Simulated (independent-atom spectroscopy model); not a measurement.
**Electron backscattering and penetration of TaSiRe**

Material: TaSiRe, density 14.96 g/cm³ (from a DFT-relaxed cell). Simulated by single-scattering Monte Carlo in a thick homogeneous target (6000 tracks per energy, so values carry statistical noise): Dirac partial-wave elastic cross sections of free atoms and continuous slowing down by the Joy-Luo formula, without straggling or secondary electrons. Tracks are followed down to 3 % of the beam energy or 100 eV, whichever is larger.

Beam tilt 60° from the normal.

```csv
beam (keV),backscatter coefficient,mean exit energy / beam energy,depth holding 99 % of tracks (nm),median deposition depth (nm),radius holding 90 % of exits (nm)
20,0.61,0.83,610,160,330
25,0.62,0.83,860,230,470
30,0.63,0.84,1200,300,600
```

Run: 1.4 s of CPU time on 1 thread of Intel(R) Xeon(R) Processor @ 2.60GHz (shared host), peak memory 0.87 GiB.
